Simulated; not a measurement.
Y₅Ge₄:
```
Y5Ge4
1.0
    7.70490     0.00000     0.00000
    0.00000    14.75427     0.00000
    0.00000     0.00000     7.71418
Y Ge
20 16
Direct
  0.74949   0.75000   0.49995
  0.25051   0.25000   0.50005
  0.75051   0.25000   0.99995
  0.24949   0.75000   0.00005
  0.42191   0.11076   0.16655
  0.57809   0.88924   0.83345
  0.07809   0.88924   0.66655
  0.92191   0.11076   0.33345
  0.92191   0.38924   0.33345
  0.07809   0.61076   0.66655
  0.57809   0.61076   0.83345
  0.42191   0.38924   0.16655
  0.07945   0.11096   0.83370
  0.92055   0.88904   0.16630
  0.42055   0.88904   0.33370
  0.57945   0.11096   0.66630
  0.57945   0.38904   0.66630
  0.42055   0.61096   0.33370
  0.92055   0.61096   0.16630
  0.07945   0.38904   0.83370
  0.37749   0.25000   0.87226
  0.62251   0.75000   0.12774
  0.12251   0.75000   0.37226
  0.87749   0.25000   0.62774
  0.12368   0.25000   0.12807
  0.87632   0.75000   0.87193
  0.37632   0.75000   0.62807
  0.62368   0.25000   0.37193
  0.25039   0.04710   0.50051
  0.74961   0.95290   0.49949
  0.24961   0.95290   0.00051
  0.75039   0.04710   0.99949
  0.75039   0.45290   0.99949
  0.24961   0.54710   0.00051
  0.74961   0.54710   0.49949
  0.25039   0.45290   0.50051
```

Relaxed with r²SCAN. Special points in fractions of this cell's reciprocal vectors: Γ (0.000, 0.000, 0.000); X (0.500, 0.000, 0.000); S (0.500, 0.500, 0.000); Y (0.000, 0.500, 0.000); Z (0.000, 0.000, 0.500); U (0.500, 0.000, 0.500); R (0.500, 0.500, 0.500); T (0.000, 0.500, 0.500).

### Question
List the band energies nearest the Fermi level at these points for r²SCAN in a plane-wave PAW code.

### Answer
In eV from the Fermi level; about four levels below and three above (degenerate sets whole), none deeper than 8.9 eV; points with the same levels are listed once.

```csv
k,below,above
Γ,-0.93 -0.63 -0.61 -0.16,0.17 0.34 0.40
X,-0.20 -0.20 -0.08 -0.08,0.41 0.41 0.85 0.85
S,-0.15 -0.15 -0.15 -0.15,0.79 0.79 0.79 0.79
Y,-0.94 -0.94 -0.68 -0.68,0.27 0.27 0.55 0.55
Z,-0.17 -0.17 -0.16 -0.16,0.60 0.60 0.72 0.72
U,-0.17 -0.17 -0.17 -0.17,0.55 0.55 0.56 0.56
R,-0.09 -0.09 -0.09 -0.09,0.48 0.48 0.48 0.48
T,-0.19 -0.19 -0.19 -0.19,0.82 0.82 0.82 0.82
```

Space group Pnma. The first step of the workflow began from a Materials Project structure, measured or hypothetical; the Crystallography Open Database files this formula in space group No. 62, but the cells were not matched. Whether it is the stable phase at ambient conditions was not checked. The cell was relaxed with r²SCAN under the symmetry of its start; it lies almost exactly on a more symmetric, centred arrangement (a shift by half of a and half of b nearly maps it onto itself), whereas real Y₅Ge₄ is known in the clearly distorted Sm₅Ge₄ type. The levels belong to this nearly undistorted cell and may differ from those of the real phase; whether a distortion lowers the energy is not shown. No spin polarisation was allowed. Scalar-relativistic: spin–orbit coupling is off unless named, which matters more the heavier the elements.

Potentials: the later of the program's two PAW sets.
